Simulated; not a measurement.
Consider the following.

BN:
```cif
data_B2N2
_chemical_formula_sum 'B2 N2'
_space_group_name_H-M_alt 'P 1'
_space_group_IT_number 1
_cell_length_a 2.49791
_cell_length_b 2.49791
_cell_length_c 6.66235
_cell_angle_alpha 90.000
_cell_angle_beta 90.000
_cell_angle_gamma 120.000
loop_
_space_group_symop_operation_xyz
  'x, y, z'
loop_
_atom_site_label
_atom_site_type_symbol
_atom_site_fract_x
_atom_site_fract_y
_atom_site_fract_z
_atom_site_occupancy
B1 B 0.99964 0.00036 0.25000 1
B2 B 0.00036 0.99964 0.75000 1
N1 N 0.66703 0.33297 0.75000 1
N2 N 0.33297 0.66703 0.25000 1
```

This is the r²SCAN+D4-relaxed structure.

**Question.** All from the unnamed program at the r²SCAN+D4 level (PAW), unless another level is named. Give the Bader charges.

**Answer.** B +2.30, N -2.30 e.

Space group Cmcm, very nearly P6_3/mmc. The start of the workflow was typed in or built on a structure type. Its sites differ from those of the usual hexagonal BN: another stacking, with boron over boron. Symmetry was held in the r²SCAN+D4 relaxation; its stability against distortions is not shown here. The volume moved by 53 % from the start of the relaxation.

Potentials: the later of the program's two PAW sets.
